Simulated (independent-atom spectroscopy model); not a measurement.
Simulated survey. Each area is atoms × Dirac-Hartree-Slater cross section × dipole angular factor (unpolarised light) × TPP-2M mean free path, with flat transmission and tabulated elemental binding energies, so there are no chemical shifts. The TPP-2M gap parameter is set to 0, which shortens the paths if the solid is an insulator. At this photon energy non-dipole terms are ignored and TPP-2M is extrapolated. Listed are full shells bound by more than 14 eV, with kinetic energy above 150 eV and area above 1 % of the strongest (a doublet is listed only if both partners pass the cuts on binding and kinetic energy, and then whole if its stronger partner passes 1 %); Auger lines and the 2s levels of N, O and F are left out, and shallow levels are bands in real solids. Conditions: photon energy 9251.7 eV, 60° between source and analyser; density 4.575 g/cm³.

Task: Which composition gives this spectrum?

| binding energy (eV) | relative intensity |
| --- | --- |
| 30.8 | 2.7 |
| 32.6 | 1.5 |
| 56.4 | 3.9 |
| 117.8 | 6.9 |
| 202.3 | 2.3 |
| 205.0 | 1.6 |
| 360.6 | 18.7 |
| 376.1 | 10.6 |
| 466.6 | 22.3 |
| 1559.0 | 94.8 |
| 2371.0 | 100.0 |
| 2465.0 | 56.2 |
| 2698.0 | 98.8 |

In this model the signal per atom, relative to the largest, is 1.00 for the peak at 2371.0, 0.316 for the peak at 1559.0.

A. NbAl₃
B. Nb₂Al
C. Nb₂Al₃
D. Nb₃Al

Result: A. Assignments: 30.8 Nb 4p3/2, 32.6 Nb 4p1/2, 56.4 Nb 4s, 117.8 Al 2s, 202.3 Nb 3d5/2, 205.0 Nb 3d3/2, 360.6 Nb 3p3/2, 376.1 Nb 3p1/2, 466.6 Nb 3s, 1559.0 Al 1s, 2371.0 Nb 2p3/2, 2465.0 Nb 2p1/2, 2698.0 Nb 2s. Intensity over signal per atom gives Nb 100.0/1.00 ≈ 100, Al 94.8/0.316 ≈ 300, in the ratio 1 : 3.
